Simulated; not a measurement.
## What moves the field gradients of K2S2O7?

Cell of run 1: a computed structure from the Materials Project (it need not be an observed phase), taken as it stands.

Space group C2/c (No. 15); a = 12.2482, b = 7.2723, c = 7.2622 Å, β = 93.92°.

| site | Wyckoff | site symmetry | x | y | z |
| --- | --- | --- | --- | --- | --- |
| K | 8f | 1 | 0.3531 | 0.1470 | 0.1419 |
| S | 8f | 1 | 0.3968 | 0.3203 | 0.6379 |
| O9 | 8f | 1 | 0.1688 | 0.9744 | 0.9257 |
| O11 | 8f | 1 | 0.6528 | 0.7930 | 0.2267 |
| O14 | 8f | 1 | 0.4427 | 0.7875 | 0.9946 |
| O15 | 4e | 2 | 0.5000 | 0.5742 | 0.2500 |

One atom of each set is listed; the run and its k-mesh use a cell of 22 atoms with edges of 7.12, 7.12, 7.26 Å.

All runs are DFT with the program (plane waves and PAW, scalar-relativistic unless spin–orbit coupling is named, Γ-centred meshes, Fermi–Dirac smearing where given) in this cell.

Run 1: PBE, atoms as given; 420 eV, 4×4×3 k-points, smearing 0.02 eV.
Run 2: r2SCAN, atoms as given; 500 eV, 4×4×3 k-points, smearing 0.02 eV.
Run 3: PBE, gradients read without the response of the cores, atoms as given; 420 eV, 4×4×3 k-points, smearing 0.02 eV.

```tsv
run	S V_zz (η)	O11 V_zz (η)	O15 V_zz (η)
1	7.44 (0.10)	12.20 (0.18)	16.55 (0.77)
2	?	?	?
3	7.27 (0.11)	12.59 (0.18)	16.99 (0.77)
```

V_zz in 10²¹ V/m²; 3 of the 6 sets of like atoms are followed.

(1) Estimate the row of run 2.

## Answers

(1) S: 8.04 (0.11); O11: 12.63 (0.19); O15: 17.03 (0.78). Taken one at a time, the functional (r2SCAN with its higher cutoff) moves the tensors on these sites by up to 0.60 (largest principal value of the change, on S), the response of the cores by 0.44 (O15).

In runs 1, 2, 3 the atoms aren't at the calculated equilibrium (largest force 1.1, 0.36, 1.1 eV/Å). The cell isn't the equilibrium one in runs 1, 3 (calculated pressure 6, 6 GPa), and the entry's cell may itself be off.

Time and hardware: 3 timed runs behind this (inputs of 22 atoms) took 53 s to 1.8 min of wall time each, on one thread of Arm Neoverse V1. Launch command: `dft run input.yaml --threads 1 --pin off --max-ram 2560MiB --backend cpu --events-out ev --progress --plain --runs-dir out`. The hosts were shared, so the times are rough. The program was a development build.
